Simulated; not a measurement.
A starting guess for MoS2:

```xyz
6
Lattice="3.1610 0.0000 0.0000 -1.5805 2.7375 0.0000 0.0000 0.0000 12.2950" Properties=species:S:1:pos:R:3 pbc="T T T"
Mo     0.0000     1.8250     3.0737
Mo     1.5805     0.9125     9.2212
S      0.0000     1.8250     7.7151
S      1.5805     0.9125     1.5676
S      1.5805     0.9125     4.5799
S      0.0000     1.8250    10.7274
```

Problem. What pressure and largest force component does the unnamed program at the PBE level (PAW) find here?

Solution. 8.9 GPa and 1.22 eV/Å.

Problem. Cell and atoms are relaxed under the start's symmetry. What changes?

Solution. The volume grows by 21.7 % and the energy changes by -42 meV/atom; space group P6_3/mmc. Structure at the end of this first relaxation, on a coarse k-mesh:
```xyz
6
Lattice="3.1852 0.0000 0.0000 -1.5926 2.7585 0.0000 0.0000 0.0000 14.7341" Properties=species:S:1:pos:R:3 pbc="T T T"
Mo     0.0000     1.8390     3.6835
Mo     1.5926     0.9195    11.0506
S      0.0000     1.8390     9.4883
S      1.5926     0.9195     2.1213
S      1.5926     0.9195     5.2458
S      0.0000     1.8390    12.6129
```

The PBE relaxation kept the symmetry of its start. The run is not spin-polarised. A crystal of weakly bound layers computed without a dispersion correction: the cell and the soft elastic constants depend strongly on that.

Potentials: the later of the program's two PAW sets.
